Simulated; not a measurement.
Relaxed-ion elastic tensor of HgS in space group P3_221 (No. 154; Hg on 3a, S on 3b) in GPa (Voigt order), the unnamed program at the r²SCAN+D4 level (PAW); density 7.92 g/cm³, 24.38 Å³ per atom.

```
      1     2     3     4     5     6
-  ----  ----  ----  ----  ----  ----
1  35.7   9.0  14.6  -8.3   0.0   0.0
2   9.0  35.7  14.6   8.3   0.0   0.0
3  14.6  14.6  47.7   0.0   0.0   0.0
4  -8.3   8.3   0.0  17.7   0.0   0.0
5   0.0   0.0   0.0   0.0  17.7  -8.3
6   0.0   0.0   0.0   0.0  -8.3  13.3
```

### Question
Is the crystal mechanically stable?

### Answer
Yes: the smallest eigenvalue of C is 6.9 GPa.

### Question
Work out the Voigt, Reuss and Hill averages.

### Answer
K_V = 21.7, K_R = 20.9, K_H = 21.3; G_V = 15.1, G_R = 11.2, G_H = 13.1 GPa.

### Question
Give Young's modulus, Poisson's ratio, Pugh's ratio and the universal anisotropy index.

### Answer
E = 9KG/(3K + G) = 32.7 GPa; ν = 0.24; K/G = 1.62 (brittle by the Pugh limit of 1.75); A_U = 5G_V/G_R + K_V/K_R − 6 = 1.82.

### Question
Estimate the sound speeds and the Debye temperature.

### Answer
v_l = √((K + 4G/3)/ρ) = 2210 m/s, v_t = √(G/ρ) = 1290 m/s, mean 1430 m/s; Θ = (h/k)(3n/4πV)^(1/3) v_m = 147 K.

### Question
Solve the Christoffel equation for the three sound speeds along x, y, z.

### Answer
Eigenvalues of C_ijkl n_j n_l equal ρv² (piezoelectric stiffening left out). In km/s, slowest first: x 0.94, 1.74, 2.12; y 1.30, 1.35, 2.22; z 1.49, 1.49, 2.45.

### Question
How much does each axis shrink under pressure?

### Answer
Linear compressibilities β_i = Σ_j S_ij (j = 1 to 3): x 19, y 19, z 9.1 per TPa.

The r²SCAN+D4 relaxation kept the symmetry of its start; of distortions, only those at the zone centre were tested. Scalar-relativistic: spin–orbit coupling is off unless named, which matters more the heavier the elements.

Potentials: the later of the program's two PAW sets.
